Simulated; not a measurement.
The relaxed structure here is a generated cell of Ir: the first start was made by a random draw of sites in a space group, and the end was not matched to a known phase here, so it may be hypothetical. Known forms of Ir include space group No. 225.

The end point of a relaxation of Ir. Space group Pmc2₁ (No. 26). Level of theory: PBE (plane waves to 420 eV, PAW, scalar-relativistic).

```cif
data_Ir6
_chemical_formula_sum 'Ir6'
_space_group_name_H-M_alt 'P 1'
_space_group_IT_number 1
_cell_length_a 5.27214
_cell_length_b 4.18903
_cell_length_c 4.89991
_cell_angle_alpha 90.000
_cell_angle_beta 90.000
_cell_angle_gamma 90.000
loop_
_space_group_symop_operation_xyz
  'x, y, z'
loop_
_atom_site_label
_atom_site_type_symbol
_atom_site_fract_x
_atom_site_fract_y
_atom_site_fract_z
_atom_site_occupancy
Ir1 Ir 0.00000 0.89291 0.69447 1
Ir2 Ir 0.00000 0.10709 0.19447 1
Ir3 Ir 0.27285 0.38993 0.81932 1
Ir4 Ir 0.27285 0.61007 0.31932 1
Ir5 Ir 0.72715 0.38993 0.81932 1
Ir6 Ir 0.72715 0.61007 0.31932 1
```

For Ir, the volume per atom is 18.04 Å³, the band gap is no gap (metallic) and the density of states at the Fermi level comes out as about 1.2 states/eV/atom (0.05 eV Fermi–Dirac broadening, 9×11×10 k-mesh). The shortest distances is Ir–Ir 2.40 Å. The k-mesh is 9×11×10.

Band energies at high-symmetry points (eV from the Fermi level; labels of this space group; no spin-orbit coupling), from −5 eV up to 3.0 eV:

```tsv
point	energies
Γ	-4.91 -4.63 -4.57 -4.55 -4.21 -3.89 -3.48 -3.34 -2.64 -2.57 -2.54 -2.28 -2.24 -2.12 -1.67 -1.52 -1.20 -0.47 -0.27 0.18 0.74 0.81 1.07 1.31 1.54 2.29
X	-4.99 -4.98 -4.61 -4.25 -4.15 -4.12 -3.98 -3.70 -3.53 -3.44 -3.26 -2.84 -2.77 -2.54 -2.49 -2.29 -1.80 -1.38 -0.90 -0.65 -0.60 -0.26 0.51 0.76 0.81 1.26
S	-4.53 -4.41 -4.31 -4.11 -3.92 -3.76 -3.56 -3.39 -3.22 -3.20 -2.98 -2.69 -2.44 -2.16 -1.99 -1.50 -1.44 -1.23 -1.21 -0.95 -0.69 -0.05 0.60 0.68 0.71 1.38 1.59
Y	-4.97 -4.85 -4.78 -4.33 -4.25 -3.55 -3.47 -3.14 -2.53 -2.34 -2.29 -2.02 -1.71 -1.59 -1.55 -1.18 -1.05 -0.56 -0.46 -0.37 0.08 0.42 0.74 0.90 1.25 1.31
Z	-4.46 -4.46 -4.21 -4.21 -3.02 -3.02 -2.91 -2.91 -1.77 -1.77 -1.52 -1.52 -0.77 -0.77 -0.12 -0.12 0.51 0.51 0.92 0.92 1.44 1.44 2.81 2.81
U	-4.50 -4.50 -4.19 -4.19 -3.84 -3.84 -3.73 -3.73 -3.05 -3.05 -2.44 -2.44 -1.78 -1.78 -1.75 -1.75 -1.29 -1.29 -0.04 -0.04 0.52 0.52 1.16 1.16 1.46 1.46
R	-4.81 -4.81 -4.80 -4.80 -4.33 -4.33 -3.74 -3.74 -3.18 -3.18 -3.13 -3.13 -2.16 -2.16 -1.85 -1.85 -1.67 -1.67 -1.20 -1.20 -0.69 -0.69 0.56 0.56 1.76 1.76 1.91 1.91 2.56 2.56
T	-4.74 -4.74 -4.11 -4.11 -3.90 -3.90 -2.78 -2.78 -2.66 -2.66 -2.14 -2.14 -1.12 -1.12 -1.03 -1.03 -0.13 -0.13 -0.03 -0.03 0.48 0.48 1.24 1.24 1.51 1.51
```

The calculation was run without spin polarisation, so magnetic states were not tested.

It was reached from a disturbed copy of a P-6m2 (No. 187) cell, against which it lies -0.39 eV/atom.
